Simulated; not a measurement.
ZnGeP₂ (chalcopyrite, I-42d) at seven volumes, r²SCAN in a plane-wave PAW code, shape and atoms relaxed at each. One row is withheld.

```tsv
V (Å³/atom)	P (GPa)	gap on the k-mesh (eV)
18.106	9.82	1.28
18.703	5.99	1.34
19.300	2.75	1.39
19.897	0.00	1.43
20.494	-2.33	1.47
21.090	?	?
21.687	-5.99	1.23
```

Task: Fit the shown pressures and predict the withheld one.

Result: P = (3/2)B₀(x^(7/2) − x^(5/2))[1 + (3/4)(B′ − 4)(x − 1)] with x = (V₀/V)^(2/3). Least squares on the six rows gives V₀ = 19.897 Å³/atom, B₀ = 84.3 GPa, B′ = 4.47. At V = 21.090, x = 0.9619 and P = -4.31 GPa. The run itself gave -4.31 GPa.

Task: Do the same for the gap.

Result: A parabola in y = ln(V/V₀) gives E_g = 1.44 + (-0.2)y + (-23)y² eV; at y = 0.0582 that is 1.35 eV. The run gave 1.43 eV, so one smooth curve does not hold; the edges may move to other bands or points.

The cell was relaxed with r²SCAN under the symmetry of its start; of distortions, only those at the zone centre were tested. Scalar-relativistic: spin–orbit coupling is off unless named, which matters more the heavier the elements.

Potentials: the later of the program's two PAW sets.
